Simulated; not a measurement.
Question: Each is relaxed and computed with an electronic-structure code at the PBEsol level (PAW). Which is the only one with a gap?
(A) AlP, CsCl type
(B) SrGa2H2, P-3m1 (Ga on 2d, H on 2d, Sr on 1a)
(C) InP, P3_221 (In on 3a, P on 3b)
(D) CsPH2O4, P2_1 (Pearson symbol mP16)

Answer: D, CsPH2O4, P2_1 (Pearson symbol mP16). CsPH2O4: gap 5.28 eV (indirect); InP: metal; SrGa2H2: metal; AlP: metal. Typed or built starts, not in the databases checked: InP, P3_221 (In on 3a, P on 3b); AlP, CsCl type. Not the usual ambient phase: InP, P3_221 (In on 3a, P on 3b); AlP, CsCl type. Standing as an ambient phase not checked: CsPH2O4, P2_1 (Pearson symbol mP16); SrGa2H2, P-3m1 (Ga on 2d, H on 2d, Sr on 1a). Unstable at this level: AlP, CsCl type. All cells were relaxed under the symmetry of their starts (and spin orders); stability against distortions was not tested throughout. Spin–orbit coupling is left out wherever it is not named.

Potentials: the later of the program's two PAW sets.
